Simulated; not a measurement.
According to PBE+D3(BJ) (plane waves, PAW), Pr in the dhcp (α-La type) structure (P6_3/mmc) relaxes to a = 3.256 Å, c = 10.596 Å. Pr on 2a has 12 nearest neighbours from 3.25 Å (cuboctahedral); Pr on 2c has 12 nearest neighbours from 3.25 Å (anticuboctahedral).

Electronic character: metallic (no gap). The magnetic state found is ferromagnetic.

The cell was relaxed with PBE+D3(BJ) under the symmetry of its start. Spin order of the final state: ferromagnetic, the only order run, not a proven ground state. The volume lies over 15 % below that of the usual cell of this phase: another minimum, or an error of the functional. Caveat: open 4f shells can settle in a state that is not the lowest. No Hubbard U is applied. The pairwise dispersion correction was not fitted to metals. Axis ratios of metals converge slowly with the k-mesh, so a and c are less sure than the volume. Spin–orbit coupling is left out wherever it is not named.

Potentials: the later of the program's two PAW sets.
